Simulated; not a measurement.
CaS (rock salt): energy against volume

CaS (rock salt), conventional cell a = b = c = 5.6958 Å, α = β = γ = 90.00°. The calculation uses the primitive cell of 2 atoms, to which meshes and values per cell refer.

Equation-of-state scan: isotropic scaling of the cell above, V₀ being its volume. Symmetry pins the atoms to their sites.

The numbers are results of r2SCAN (plane waves to 500 eV, PAW, scalar-relativistic), not measurements. k mesh 11×11×11 (Γ-centred), Fermi-Dirac smearing 0.05 eV. Energies are smeared free energies. Stress and pressure are positive under compression. CaS was relaxed with its symmetry unable to fall. ΔE is measured from the relaxed starting cell.

| V (Å³/cell) | ΔE (meV/atom) | P (GPa) |
|---|---|---|
| 43.42 | 17.7 | 4.31 |
| 43.98 | 11.1 | 3.34 |
| 44.53 | 6.1 | 2.42 |
| 45.09 | 2.6 | 1.56 |
| 45.64 | 0.6 | 0.76 |
| 46.20 | 0.0 | 0.00 |
| 46.75 | 0.6 | -0.72 |
| 47.30 | 2.5 | -1.39 |
| 47.86 | 5.4 | -2.02 |
| 48.41 | 9.4 | -2.61 |
| 48.97 | 14.4 | -3.17 |

Summary:

* **Pressure at the smallest volume**: 4.31 GPa
* **Energy cost of the largest compression**: 17.7 meV/atom
* **Energy cost of the largest expansion**: 14.4 meV/atom
* **Bulk modulus B₀ (third-order Birch-Murnaghan fit)**: 61.4 GPa
* **Pressure derivative B₀′ (fit)**: 4.1
* **Equilibrium volume of the fit**: 23.10 Å³/atom
* **Pressure for 5 % compression (fit)**: 3.5 GPa

(A scan under strain: stresses follow from slopes of the energy per volume, elastic moduli from its curvatures.)
